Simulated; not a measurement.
A relaxed structure of AlCu. Calculation: PBEsol (plane waves to 420 eV, PAW, scalar-relativistic).

```
CELL_PARAMETERS angstrom
      5.97605    -2.03048     0.00000
      5.97605     2.03048     0.00000
     -3.90277     0.00000     5.60677
ATOMIC_POSITIONS crystal
  Cu 0.00000 0.00000 0.00000
  Cu 0.25813 0.25813 0.23902
  Cu 0.74187 0.74187 0.76098
  Cu 0.10932 0.10932 0.77239
  Cu 0.89068 0.89068 0.22761
  Al 0.50000 0.50000 0.50000
  Al 0.15535 0.15535 0.45983
  Al 0.84465 0.84465 0.54017
  Al 0.37751 0.37751 0.99422
  Al 0.62249 0.62249 0.00578
```

**Question.** Determine the symmetry and give the standard cell with its independent sites.

**Answer.** Space group C2/m (No. 12); a = 11.952 Å, b = 4.061 Å, c = 6.831 Å, α = γ = 90.00°, β = 124.84°

```json
[
 {"atom": "Cu", "site": "2a", "symmetry": "2/m", "x": "0.0000", "y": "0.0000", "z": "0.0000"},
 {"atom": "Cu", "site": "4i", "symmetry": "m", "x": "0.2581", "y": "0.0000", "z": "0.2390"},
 {"atom": "Cu", "site": "4i", "symmetry": "m", "x": "0.1093", "y": "0.0000", "z": "0.7724"},
 {"atom": "Al", "site": "2d", "symmetry": "2/m", "x": "0.0000", "y": "0.5000", "z": "0.5000"},
 {"atom": "Al", "site": "4i", "symmetry": "m", "x": "0.1553", "y": "0.0000", "z": "0.4598"},
 {"atom": "Al", "site": "4i", "symmetry": "m", "x": "0.1225", "y": "0.5000", "z": "0.0058"}
]
```

**Question.** Give the shortest distances between elements (the closest pairs, up to four, under 3.6 Å).

**Answer.** Al–Cu 2.38 Å; Cu–Cu 2.54 Å; Al–Al 2.85 Å.

```yaml
volume_per_atom: 13.61 Å³
density: 5.52 g/cm³
band_gap: no gap (metallic)
Density of states at the Fermi level: about 0.19 states/eV/atom (0.05 eV Fermi–Dirac broadening, 12×12×9 k-mesh)
```

No spin polarisation in the result.

The run could not lose the symmetry of its start; a randomly shaken copy of 10 atoms returns to this structure.
